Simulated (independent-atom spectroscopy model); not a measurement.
Sr₂AlPd₂: microprobe k-ratios

Material: Sr₂AlPd₂, density 5.621 g/cm³ (from a cell in the Crystallography Open Database). Simulated microprobe data: single-scattering Monte Carlo (8000 tracks, Dirac elastic cross sections, Joy-Luo stopping), k-ratios against notional pure-element standards, absorption on the way out, no fluorescence or Coster-Kronig feeding. H to Be give no line.

Beam 20 keV at normal incidence, take-off angle 52.5°.

```tsv
line	mass share (%)	k-ratio	k / mass fraction	escaping fraction	mean depth (nm)
Sr Lα	42.2	0.359	0.85	0.64	510
Al Kα	6.5	0.0481	0.74	0.54	520
Pd Lα	51.3	0.428	0.83	0.71	480
```

Run: 1.0 s of CPU time on 1 thread of Intel(R) Xeon(R) Processor @ 2.60GHz (shared host), peak memory 0.87 GiB. The time includes the standards where they had not yet been cached.
